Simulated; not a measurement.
The start is a generated trial cell of ZrC in the AFLOW prototype AB_hP8_186_ab_ab (B5, as in SiC). A full variable-cell relaxation at zero pressure is run with PBE (plane waves to 420 eV, PAW, scalar-relativistic). The first steps use a coarse 8×8×2 k-mesh.

Initial structure:
```
ZrC
1.0
    3.32987     0.00000     0.00000
   -1.66493     2.88375     0.00000
    0.00000     0.00000    10.90113
Zr C
4 4
Direct
  0.00000   0.00000   0.00000
  0.00000   0.00000   0.50000
  0.66667   0.33333   0.75018
  0.33333   0.66667   0.25018
  0.00000   0.00000   0.81216
  0.00000   0.00000   0.31216
  0.66667   0.33333   0.56329
  0.33333   0.66667   0.06329
```

Problem. Which atoms feel the largest initial force, and how large is it?

Solution. 0.67 eV/Å, on C5, C6 (atoms numbered as listed).

Problem. How does the volume change?

Solution. +23.7 %, from 13.08 to 16.18 Å³/atom.

Problem. How do the shortest distances between atoms change?

Solution. The closest pairs of elements (up to four, under 3.6 Å), start → end: C–Zr 2.04 → 2.16 Å; C–C 3.33 → 3.39 Å; Zr–Zr 3.33 → 3.45 Å.

The space group stays P6₃mc (No. 186) (the run could not lower it); the end is AFLOW prototype AB_hP8_186_ab_ab (B5, as in SiC), with 8 atoms in the primitive cell. Final values are on a 10×10×3 k-mesh of the relaxed cell. No spin polarisation in the result.

The run could not lose the symmetry of its start: the end is stationary, and may be a saddle point rather than a minimum.

The relaxed structure here is a generated cell of ZrC: the first start was made by placing the elements on the sites of a structure type, and the end was not matched to a known phase here, so it may be hypothetical. Known forms of ZrC include space group No. 225.
